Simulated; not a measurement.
Input file for the program:

Input:
```yaml
crystal:
  lattice:
    - [4.8019871729, 0.0, 0.0]
    - [0.0, 4.8019871729, 0.0]
    - [0.0, 0.0, 4.8019871729]
  atoms:
    - { symbol: Mn, position: [0.6380361945, 0.1380361945, 0.3619638055] }
    - { symbol: Mn, position: [0.8619638055, 0.8619638055, 0.8619638055] }
    - { symbol: Mn, position: [0.1380361945, 0.3619638055, 0.6380361945] }
    - { symbol: Mn, position: [0.3619638055, 0.6380361945, 0.1380361945] }
    - { symbol: Ge, position: [0.3423098591, 0.8423098591, 0.6576901409] }
    - { symbol: Ge, position: [0.1576901409, 0.1576901409, 0.1576901409] }
    - { symbol: Ge, position: [0.8423098591, 0.6576901409, 0.3423098591] }
    - { symbol: Ge, position: [0.6576901409, 0.3423098591, 0.8423098591] }
kpoints:
  mp_grid: { grid: [9, 9, 9] }
  band_path:
    path:
      - [[0.0, 0.0, 0.0], [0.0, 0.5, 0.0], [0.5, 0.5, 0.0], [0.0, 0.0, 0.0], [0.5, 0.5, 0.5], [0.0, 0.5, 0.0]]  # Γ-X-M-Γ-R-X
      - [[0.5, 0.5, 0.5], [0.5, 0.5, 0.0], [0.5, 0.0, 0.0]]  # R-M-X_1
    npoints: 16
hamiltonian:
  xc: r2scan
  pseudopotentials: { kind: paw }
magnetization: { spin_polarized: true }
scf:
  n_extra_bands: 23
  convergence: { dr2_threshold: 0.0000000001 }
  occupations: { method: gaussian, width: 0.05 }
checkpoint: { write: metal.run }
output:
  forces: true
  stress: true
  eigenvalues: true
  cutoff_correction: 700 eV
  dos:
    e_range: [-15.0, 12.0]
    de: 0.05
    nscf_kmesh: { grid: [13, 13, 13] }
    projected: { site_lists: { cell: [Ge, Mn] } }
```

Output (shortened):

```
Pseudopotential: Mn, paw, valence charge 15
Pseudopotential: Ge, paw, valence charge 14
Functional definition: r2SCAN
Crystal: 8 atoms, lattice volume = 110.729 Å³
Basis set: ecut = 500 eV, 2801 PW (Γ), exchange–correlation on 144×144×144 points (64 copies of the dense FFT grid, shifted against one another)
Bands: 81, of which v1, the nominal top of the filled ones, is band 58 counted from 1 (57 counted from 0)
Symmetry: 12 space group operations
Space group: P213 (ITA 198), of the structure as read, at distance tolerance 4.8e-5 Å
k-points: 45 of 729 (time reversal used)
iter 1 solved again at ethr=1.24e-3 eV; its pass at ethr=3.10e-3 eV (dr2=1.44e0 eV) is discarded
SCF iter   1: F=—  HF=-32820.844298 eV  |F-HF|=—  |Δ(HF+E_count)|=         —  Δρ=2.78e-2 (↑1.80e-2 ↓2.78e-2)  dr2=1.88e0  dr2_τ=2.47e-2  dr2_m=7.55e-2  M=9.923 μB ∫|m|=12.103 μB  β_m=1.00  ethr=1.24e-3  ⟨swp⟩=3.0  Hψ=36982  notcnv=0
Mixer restart at iter 1: flushing history
preconditioner: auto → Kerker (q_TF=auto, 2.750 Å⁻¹)
spin=Collinear: Kerker preconditioning applied to the charge; magnetization (m = ρ↑ − ρ↓) channel mixes plain (no charge-response kernel on spin).
SCF iter   2: F=—  HF=-32822.462385 eV  |F-HF|=—  |Δ(HF+E_count)|=    1.62e0  Δρ=1.53e-2 (↑1.53e-2 ↓1.36e-2)  dr2=8.17e-1  dr2_τ=2.77e-3  dr2_m=4.55e-2  M=9.944 μB ∫|m|=12.515 μB  β_m=1.00  ethr=1.24e-3  ⟨swp⟩=3.3  Hψ=12620  notcnv=0  defer=964  κ⁻¹=1.0e0(r=1)…
SCF iter   3: F=—  HF=-32825.135734 eV  |F-HF|=—  |Δ(HF+E_count)|=    2.67e0  Δρ=1.21e-2 (↑1.21e-2 ↓1.09e-2)  dr2=7.31e-1  dr2_τ=1.41e-3  dr2_m=2.45e-3  M=9.957 μB ∫|m|=12.647 μB  β_m=1.00  ethr=7.04e-4  ⟨swp⟩=2.0  Hψ=8923  notcnv=0  defer=1127  κ⁻¹=4.0e-2(r=2)
SCF iter   4: F=—  HF=-32827.286588 eV  |F-HF|=—  |Δ(HF+E_count)|=    2.15e0  Δρ=8.63e-3 (↑8.63e-3 ↓7.50e-3)  dr2=4.34e-1  dr2_τ=4.17e-4  dr2_m=1.09e-3  M=9.967 μB ∫|m|=12.720 μB  β_m=1.00  ethr=6.30e-4  ⟨swp⟩=2.0  Hψ=8246  notcnv=0  defer=1127  κ⁻¹=2.8e-2(r=3)
SCF iter   5: F=—  HF=-32827.553631 eV  |F-HF|=—  |Δ(HF+E_count)|=   2.67e-1  Δρ=4.27e-3 (↑4.11e-3 ↓4.27e-3)  dr2=3.21e-2  dr2_τ=1.02e-3  dr2_m=1.47e-4  M=9.977 μB ∫|m|=12.847 μB  β_m=1.00  ethr=3.74e-4  ⟨swp⟩=3.0  Hψ=15048  notcnv=0  defer=1133  κ⁻¹=1.3e-3(r=4)
SCF iter   6: F=—  HF=-32828.048842 eV  |F-HF|=—  |Δ(HF+E_count)|=         —  Δρ=2.35e-3 (↑1.52e-3 ↓2.35e-3)  dr2=9.67e-3  dr2_τ=1.49e-4  dr2_m=3.39e-4  M=10.010 μB ∫|m|=12.886 μB  β_m=1.00  ethr=2.77e-5  ⟨swp⟩=2.4  Hψ=13729  notcnv=0  defer=1136
Mixer restart at iter 6: flushing history
SCF iter   7: F=—  HF=-32828.064095 eV  |F-HF|=—  |Δ(HF+E_count)|=   1.53e-2  Δρ=1.89e-3 (↑1.40e-3 ↓1.89e-3)  dr2=7.41e-3  dr2_τ=1.15e-4  dr2_m=1.02e-4  M=10.029 μB ∫|m|=12.898 μB  β_m=1.00  ethr=8.34e-6  ⟨swp⟩=2.0  Hψ=8132  notcnv=0  defer=1136  κ⁻¹=1.0e0(r=1)
SCF iter   8: F=—  HF=-32828.082039 eV  |F-HF|=—  |Δ(HF+E_count)|=   1.79e-2  Δρ=1.23e-3 (↑8.42e-4 ↓1.23e-3)  dr2=4.07e-3  dr2_τ=3.93e-5  dr2_m=5.15e-5  M=10.062 μB ∫|m|=12.925 μB  β_m=1.00  ethr=6.39e-6  ⟨swp⟩=2.0  Hψ=9764  notcnv=0  defer=1136  κ⁻¹=5.3e-2(r=2)
SCF iter  23: F=-32828.087282 eV  HF=-32828.087282 eV  |F-HF|=2.18e-11  |Δ(HF+E_count)|=  8.73e-11  Δρ=8.88e-8 (↑8.88e-8 ↓7.28e-8)  dr2=2.80e-11  dr2_τ=1.20e-13  dr2_m=9.14e-14  M=10.097 μB ∫|m|=12.970 μB  ethr=1.00e-12  ⟨swp⟩=7.5  Hψ=32016  notcnv=0
SCF 1 converged in 23 iterations: F = -32828.087282 eV  dr2 = 2.80e-11
Stability not checked (another_mixer)
NSCF: frozen V_eff on 114 k-points
NSCF: frozen V_eff on 119 k-points
SCF converged after 23 iterations
Magnetization: 10.0966 μB (63.0483 up, 52.9517 down)
Absolute magnetization: 12.9729 μB (∫|ρ↑−ρ↓|, with the PAW one-centre terms)
Spin contamination: 0.8001 ħ² per cell (⟨S²⟩ above its minimum at these occupations)
Per-site moments (μB) at R_I (Å): [(2.802228325845887, 1.0146016808825782), (2.8022283258458867, 1.0146016808825784), (2.802228325845887, 1.0146016808825782), (2.802228325845885, 1.0146016808825782), (-0.17112572139575788, 1.0146016808825782), …
Free energy (F): -32828.087282 eV
Harris-Foulkes:  -32828.087282 eV  (|F-HF|=2.18e-11)
Internal energy: -32828.082984 eV  (E = F + TS)
E sigma→0 (E₀):  -32828.085133 eV
Entropy (-TS):   -0.004298 eV (-0.537 meV/atom)
Estimated correction to a cutoff of 700 eV: -0.014523 eV
Fermi energy:    15.761440 eV
--- Per-component energies (eV) ---
  E_band       = -1207.169159
  E_kinetic    = 1676.105712
  E_local      = -15014.798709  (includes V_loc(G=0)·N_el)
  E_nonlocal   = 2664.450357
  E_hartree    = 6454.951645
  E_xc         = -719.582489
  E_vxc        = -924.521560  (∫ρ·V_xc dr)
  E_paw        = -13388.214299  (= ΣΔE_a)
  E_vpaw       = -2578.231121  (= ΣTr[D̂ρ^β])
  E_aug_tail   = 0.000053  (compensation charges beyond the density's cutoff)
  E_vtau       = 59.922315  (kinetic-family band-sum trace: ∫τ·v_τ [+ j·A + Jᵃ·Aᵃ] dr)
  E_ewald      = -14495.520018
  E_core_change = -5.475236  (= ΣΔE_core)
  E_smearing   = -0.004298  (= −TS)
  E_closure    =  0.000000  (closes the sum)
  Σ components = -32828.087282   (vs F -32828.087282, Δ=0.00e0)
  [band-id]    e_kinetic+e_local+e_nonlocal+2·e_hartree+e_vxc+e_vpaw+e_augmentation_tail+e_vtau = -1207.169664   (vs E_band -1207.169159, Δ=-5.04e-4)
--- Forces (eV/Å), atoms counted from 1 ---
  atom   1  Mn    -0.00032219    -0.00032219     0.00032219
  atom   2  Mn     0.00032219     0.00032219     0.00032219
  atom   3  Mn    -0.00032219     0.00032219    -0.00032219
  atom   4  Mn     0.00032219    -0.00032219    -0.00032219
  atom   5  Ge    -0.00001454    -0.00001454     0.00001454
  atom   6  Ge     0.00001454     0.00001454     0.00001454
  atom   7  Ge    -0.00001454     0.00001454    -0.00001454
  atom   8  Ge     0.00001454    -0.00001454    -0.00001454
  max |Σ_I F_I| component: 1.36e-16 eV/Å
--- Stress (GPa, compression-positive) ---
        0.000081       0.000000       0.000000
        0.000000       0.000081       0.000000
        0.000000       0.000000       0.000081
  P = ⅓ Tr σ = 0.0001 GPa (0.001 kbar)
--- Band table (eV; the first three rows and the last of 90) ---
  k-point 0 ↑: bands = ["-68.2945", "-68.2834", "-68.2834", "-68.2834", "-35.8535", "-35.8535", "-35.8535", "-35.8126", "-35.7800", "-35.7800", "-35.7800", "-35.7437", "-35.7437", "-35.7290", "-35.7290", "-35.7290", "-9.5109", "-9.5109", "-9.5109", "-9.4852", …
  k-point 1 ↑: bands = ["-68.2942", "-68.2845", "-68.2833", "-68.2826", "-35.8569", "-35.8539", "-35.8489", "-35.8135", "-35.7853", "-35.7812", "-35.7736", "-35.7435", "-35.7426", "-35.7302", "-35.7298", "-35.7282", "-9.5123", "-9.5105", "-9.5105", "-9.4860", …
  k-point 2 ↑: bands = ["-68.2935", "-68.2859", "-68.2831", "-68.2821", "-35.8591", "-35.8551", "-35.8435", "-35.8161", "-35.7890", "-35.7839", "-35.7663", "-35.7428", "-35.7397", "-35.7323", "-35.7319", "-35.7281", "-9.5137", "-9.5097", "-9.5093", "-9.4889", …
  k-point 44 ↓: bands = ["-64.2297", "-64.2295", "-64.2276", "-64.2274", "-31.8146", "-31.8137", "-31.8082", "-31.8072", "-31.7494", "-31.7480", "-31.7392", "-31.7377", "-31.6904", "-31.6897", "-31.6864", "-31.6859", "-9.5436", "-9.5430", "-9.5430", …
```

Cost: about 18 core-minutes (a rough figure) on shared cores.

Space group P2_13. The workflow started from a Materials Project entry (that database holds measured and hypothetical structures alike); the Crystallography Open Database copy checked does not list it. Whether it is the stable phase at ambient conditions was not checked. The r²SCAN relaxation kept the symmetry of its start; whether a distortion lowers the energy is not shown. The run started spin-polarised, from site moments not listed in the input above. The final state is ferromagnetic, chosen from 5 collinear starts compared on coarse meshes (ties went to the first, and starts can fall back to one state), not a proven ground state. Other orbital occupations within this spin state were not tried. For itinerant 3d metals, meta-GGAs of the SCAN family and hybrids are commonly reported to give too large moments. Scalar-relativistic: spin–orbit coupling is off unless named, which matters more the heavier the elements.

Potentials: the later of the program's two PAW sets.

The program is a plane-wave DFT code.
